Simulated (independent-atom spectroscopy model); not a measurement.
# X-ray reflectivity of BaTiO₃ / GaN

Calculated: specular X-ray reflectivity by Parratt recursion with Névot-Croce roughness and Henke factors; no beam divergence or background; θ is the grazing angle of incidence, not 2θ. Photon energy 8047.8 eV; layers from the top.

| layer | density (g/cm³) | thickness (nm) | roughness of its top (nm) |
| --- | --- | --- | --- |
| BaTiO₃ | 5.23 | 8.08 | 0.46 |
| GaN | 6.15 | substrate | 0.98 |

(θ (°), log₁₀ R): (0.100, -0.03), (0.150, -0.05), (0.200, -0.07), (0.250, -0.11), (0.300, -0.19), (0.350, -1.08), (0.400, -1.60), (0.450, -1.69), (0.500, -1.80), (0.550, -1.95), (0.600, -2.13), (0.650, -2.35), (0.700, -2.58), (0.750, -2.81), (0.800, -3.01), (0.850, -3.14), (0.900, -3.21), (0.950, -3.27), (1.000, -3.33), (1.050, -3.41), (1.100, -3.51), (1.150, -3.63), (1.200, -3.76), (1.250, -3.90), (1.300, -4.01), (1.350, -4.11), (1.400, -4.19), (1.450, -4.26), (1.500, -4.33), (1.550, -4.40), (1.600, -4.48), (1.650, -4.57), (1.700, -4.66), (1.750, -4.75), (1.800, -4.85), (1.850, -4.93), (1.900, -5.02), (1.950, -5.09), (2.000, -5.17), (2.050, -5.25), (2.100, -5.32), (2.150, -5.40), (2.200, -5.49), (2.250, -5.57), (2.300, -5.65), (2.350, -5.73), (2.400, -5.82), (2.450, -5.90), (2.500, -5.98), (2.550, -6.06)

The reflectivity stays below one half from 0.35° on. Away from its ends the grid shows no minima deeper than 0.02 in log₁₀ R, and log₁₀ R is -6.1 at 2.55°.
